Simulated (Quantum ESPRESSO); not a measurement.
Field gradients of NaAsF6 from the PAW reconstruction of the field gradient on a scalar-relativistic PBE ground state (a modified build of Quantum ESPRESSO, JTH datasets). The input of pw.x:

```
&CONTROL
  calculation = 'scf'
  prefix = 'x'
  pseudo_dir = './pseudo'
  outdir = './out'
  tprnfor = .true.
/
&SYSTEM
  ibrav = 0
  nat = 8
  ntyp = 3
  ecutwfc = 60
  ecutrho = 240
  occupations = 'fixed'
  nbnd = 37
/
&ELECTRONS
  conv_thr = 1e-11
/
ATOMIC_SPECIES
Na 22.990 Na.GGA_PBE-JTH.UPF
As 74.922 As.GGA_PBE-JTH.UPF
F 18.998 F.GGA_PBE-JTH.UPF
CELL_PARAMETERS angstrom
    0.000000000000     3.983050000000     3.983050000000
    3.983050000000     0.000000000000     3.983050000000
    3.983050000000     3.983050000000     0.000000000000
ATOMIC_POSITIONS crystal
Na     0.500000000000     0.500000000000     0.500000000000
As     0.000000000000     0.000000000000     0.000000000000
F      0.781630000000     0.781630000000     0.218370000000
F      0.218370000000     0.218370000000     0.781630000000
F      0.218370000000     0.781630000000     0.781630000000
F      0.781630000000     0.218370000000     0.218370000000
F      0.781630000000     0.218370000000     0.781630000000
F      0.218370000000     0.781630000000     0.218370000000
K_POINTS automatic
5 5 5 0 0 0
```
The cell comes from the Materials Project (a computed structure). It is NaAsF6 in Fm-3m; whether this form has been observed was not checked. Stability against distortions was not tested. Forces on the atoms reach 0.46 eV/Å at this level.

Vzz is the sum of three terms, each taken along its main axis: the smooth valence density, the ions (nucleus and frozen core) with the augmentation charges of all other spheres, and the all-electron minus smooth density in the atom's own sphere. The split hangs on the datasets.  Cores are frozen. Against all-electron runs on small test molecules, this scheme's |Vzz| missed by −6 to +4 % (−29 % in KF) on F.

| site | smooth valence density | ions and other spheres | own sphere | Vzz (a.u.) |
|---|---|---|---|---|
| F (atoms 3, 4, 5, 6, 7, 8) | -0.219 | 0.589 | [?] | [?] |

Problem. What belongs in the gaps?

Solution. 
- F (atoms 3, 4, 5, 6, 7, 8), own sphere: 1.728
- F (atoms 3, 4, 5, 6, 7, 8), Vzz (a.u.): 2.097
